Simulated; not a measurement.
Values for one crystal, relaxed and computed with PBEsol (plane waves, PAW); other levels are named.

* **Volume per atom**: 14.03 Å³
* **Electronic character**: metallic (no gap)
* **Gap with spin–orbit coupling**: none (metallic)
* **Elastic constants (relaxed ions, GPa)**: C11 = 386, C12 = 112, C44 = 61.5
* **Bulk modulus (Birch–Murnaghan fit)**: 203 GPa
* **Density of states at the Fermi level**: 0.76 states/eV per atom (mean over ±0.08 eV)
* **Hill bulk and shear moduli**: 203 and 85.3 GPa

Which compound is it?
A) YNbN3, cubic perovskite
B) Cu3N, Fm-3m (N on 4a, Cu on 4b, Cu on 8c)
C) HfN, Pm-3m (Hf on 3c, N on 3d)
D) AlN, CsCl type

C, HfN, Pm-3m (Hf on 3c, N on 3d)

The start of the workflow was typed in or built on a structure type; neither database checked (COD, Materials Project) lists it. It is not the phase usual at ambient conditions (space group No. 225). Symmetry was held in the PBEsol relaxation; whether a distortion lowers the energy is not shown. No spin polarisation was allowed. With an odd number of electrons in the cell and no spin polarisation, the count alone makes it a metal. As this level gives no gap, shear constants depend on the k-mesh and smearing (Fermi–Dirac, 0.1 eV here). Spin–orbit coupling is left out wherever it is not named.

Potentials: the earlier of the program's two PAW sets. The files were generated under PBE; for other functionals the program regenerates the frozen cores, and for LDA and PBEsol the local potential too.
